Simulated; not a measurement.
# MoPt₂ as a host for H

Computed with DFT PBE, scalar-relativistic, plane waves, PAW.

Cutoff 420 eV; k points 16×16×16 on the computed 3-atom cell (Γ-centred); Gaussian smearing, width 0.10 eV; no spin polarisation for the host; each changed cell takes a mesh and smearing chosen by its own gap and starts from the host's moments or customary ones, or runs without spin. Cells and atoms are relaxed to the nearest stationary point that keeps the symmetry of their start (forces under 0.02 to 0.04 eV/Å, stress under 0.1 to 0.2 GPa); energies are at zero smearing, without zero-point or thermal terms.

Relaxed host (gap on the mesh 0 eV):

```
Mo Pt
1.0
    -1.38954    1.98749    4.17978
     1.38954   -1.98749    4.17978
     1.38954    1.98749   -4.17978
Mo Pt
1 2
Direct
  0.00000 0.00000 0.00000
  0.66323 0.66323 0.00000
  0.33677 0.33677 0.00000
```

Cases: (1) 1 H in a 1×1×1 repeat of the cell, at (0.500 0.000 0.500) in fractions of that repeat, 1.95 Å from the nearest atom of the relaxed host; (2) 2 H in a 1×1×1 repeat of the cell, at (0.833 0.333 0.500), (0.167 0.667 0.500) in fractions of that repeat, 1.97 Å from the nearest atom of the relaxed host.

The table gives the energy per H taken from half an H2 molecule (negative: uptake is favourable), the swelling and the final surroundings.

```
case formula energy per H (eV)  ΔV (%) principal strains (%) nearest host atoms of the first H  gap (eV)
   1   MoHPt2               0.86    +5.8          +3.6 +2.2 0.0               6 (MoPt) from 2.01 Å         0
   2  MoH2Pt2               0.71   +12.5         +8.0 +2.6 +1.5               4 (MoPt) from 1.90 Å         0
```

Each ion keeps what symmetry its start has, so a lower place off a symmetric site can be missed, above all for H.

Relaxed structure of case 2, the lowest per ion:

```cif
data_structure
_symmetry_space_group_name_H-M 'Immm'
_symmetry_Int_Tables_number 71
_cell_length_a 3.0012
_cell_length_b 4.0339
_cell_length_c 8.5785
_cell_angle_alpha 90.000
_cell_angle_beta 90.000
_cell_angle_gamma 90.000
_cell_volume 103.86
loop_
_atom_site_label
_atom_site_type_symbol
_atom_site_symmetry_multiplicity
_atom_site_Wyckoff_symbol
_atom_site_fract_x
_atom_site_fract_y
_atom_site_fract_z
_atom_site_occupancy
Mo1 Mo 2 a 0.00000 0.00000 0.00000 1
Pt1 Pt 4 i 0.00000 0.00000 0.66108 1
H1 H 4 j 0.50000 0.00000 0.86351 1
```

Spin-orbit coupling is left out.

Cost: 3 runs of about 8.3 core-minutes in all, on Arm Neoverse V1 (shared hosts).